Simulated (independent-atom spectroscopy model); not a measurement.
Simulated ion backscattering from a thin film (Rutherford cross sections with L'Ecuyer screening, mean atomic weights, no energy loss or resonances); ideal resolution, and atoms about as light as the ion give no peak. Conditions: 1 MeV ⁴He ions, scattering angle 160°.

**Question.** Every element of the compound shows at least one peak. Which elements are present, and in what ratio?

| energy (keV) | relative intensity |
| --- | --- |
| 77 | 0.91 |
| 371 | 49.1 |
| 604 | 47.1 |
| 737 | 28.2 |
| 753 | 100.0 |

In this model the signal per atom, relative to the largest, is 0.00679 for the peak at 77, 0.0921 for the peak at 371, 0.354 for the peak at 604, 0.846 for the peak at 737, 1.00 for the peak at 753.

**Answer.** Li₄Mn₃VP₄O₁₆. Assignments: 77 Li, 371 O, 604 P, 737 V, 753 Mn. Intensity over signal per atom gives Li 0.91/0.00679 ≈ 130, O 49.1/0.0921 ≈ 530, P 47.1/0.354 ≈ 130, V 28.2/0.846 ≈ 33, Mn 100.0/1.00 ≈ 100, in the ratio 4 : 16 : 4 : 1 : 3.
